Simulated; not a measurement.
ScSiCN in space group P3m1 (No. 156; Sc on 1b, Si on 1c, C on 1b, N on 1c), plane-wave PAW PBE. The conduction-band minimum lies at H, with 2 equivalent valleys. Second derivatives d²E/dk² of the lowest band at one valley (eV·Å²), along Cartesian directions:

| direction | d²E/dk² |
|---|---|
| [100] | 12.65 |
| [010] | 12.65 |
| [001] | 0.6932 |
| [110] | 12.65 |
| [101] | 6.675 |
| [011] | 6.673 |

Problem. Find the principal effective masses, the density-of-states mass and the conductivity mass.

Solution. Off-diagonal terms follow from H_xy = H[110] − (H_xx + H_yy)/2, and m*/mₑ = 7.620 eV·Å² over each eigenvalue: 0.60, 0.60, 11. One valley's DOS mass (m₁m₂m₃)^(1/3) = 1.6, conductivity mass 3/(Σ 1/mᵢ) = 0.88 mₑ.

Problem. What effective density of states Nc follows at 300 K for parabolic valleys?

Solution. Nc = 2.509e19 × 2 × (1.6)^(3/2) ≈ 1.0e20 cm⁻³.

The start of the workflow was typed in or built on a structure type; neither database checked (COD, Materials Project) lists it. Whether it is the stable phase at ambient conditions was not checked. The cell was relaxed with PBE under the symmetry of its start; its stability against distortions is not shown here. No spin polarisation was allowed. The volume moved by -16 % from the start of the relaxation.

Potentials: the earlier of the program's two PAW sets.

Edges and masses are those of Kohn–Sham bands, whose gap is no quasiparticle gap.
